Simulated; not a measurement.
The relaxed structure here is a generated cell of AlIr: the first start was made by placing the elements on the sites of a structure type, and the end was not matched to a known phase here, so it may be hypothetical.

The end point of a relaxation of AlIr. Method: PBEsol (plane waves to 420 eV, PAW, scalar-relativistic).

```cif
data_AlIr
_chemical_formula_sum 'Ir1 Al1'
_space_group_name_H-M_alt 'P 1'
_space_group_IT_number 1
_cell_length_a 3.56888
_cell_length_b 3.56888
_cell_length_c 3.56888
_cell_angle_alpha 132.380
_cell_angle_beta 108.549
_cell_angle_gamma 90.449
loop_
_space_group_symop_operation_xyz
  'x, y, z'
loop_
_atom_site_label
_atom_site_type_symbol
_atom_site_fract_x
_atom_site_fract_y
_atom_site_fract_z
_atom_site_occupancy
Ir1 Ir 0.00000 0.50000 0.50000 1
Al1 Al 0.50000 0.00000 0.50000 1
```

Q: Find the space group and the Wyckoff positions (tolerance 0.01 Å).

A: Space group Immm (No. 71); a = 2.8815 Å, b = 4.1677 Å, c = 5.0273 Å, α = β = γ = 90.00°

| atom | site | symmetry | x | y | z |
|---|---|---|---|---|---|
| Ir | 2b | mmm | 0.5000 | 0.0000 | 0.0000 |
| Al | 2d | mmm | 0.0000 | 0.5000 | 0.0000 |

Q: Give the shortest distances between elements (the closest pairs, up to four, under 3.6 Å).

A: Al–Ir 2.51 Å; Ir–Ir 2.88 Å; Al–Al 2.88 Å.

The volume per atom is 15.09 Å³ and the density comes out as 12.06 g/cm³. The band gap is zero (metallic) and the density of states at the Fermi level comes out as about 0.62 states/eV/atom (0.05 eV Fermi–Dirac broadening, 19×19×19 k-mesh).

No spin polarisation in the result.

The run could not lower the symmetry of its start; a shaken copy of this end point relaxes with PBEsol to Pm-3m (No. 221), 0.75 eV/atom lower.
